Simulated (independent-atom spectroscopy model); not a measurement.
**Ion backscattering of Zr₆Al₁₆Rh₇**

Material: Zr₆Al₁₆Rh₇, density 5.953 g/cm³ (from a DFT-relaxed cell). Simulated ion backscattering from a thin film (Rutherford cross sections with L'Ecuyer screening, mean atomic weights, no energy loss or resonances); ideal resolution, and atoms about as light as the ion give no peak.

Input settings:

```yaml
task: "rbs"
elements: ["Zr", "Al", "Rh"]
counts: [6, 16, 7]
density: 5.953   # g/cm^3
ion: "He"
ion_energy: 1.5   # MeV
scattering_angle: 120   # deg
```

Conditions: 1.5 MeV ⁴He ions, scattering angle 120°.

```tsv
energy (keV)	assignment	relative intensity	kinematic factor	cross section (b/sr)
958	Al	18.8	0.6384	0.673
1315	Zr	67.8	0.8766	6.48
1335	Rh	100.0	0.8898	8.19
```

**Question.** How do the shares of the listed intensity compare with the atomic fractions?

**Answer.** Rh: 53.6 % of the intensity, 24.1 % of the atoms; Zr: 36.3 % of the intensity, 20.7 % of the atoms; Al: 10.1 % of the intensity, 55.2 % of the atoms. The Rutherford cross section grows roughly as Z².
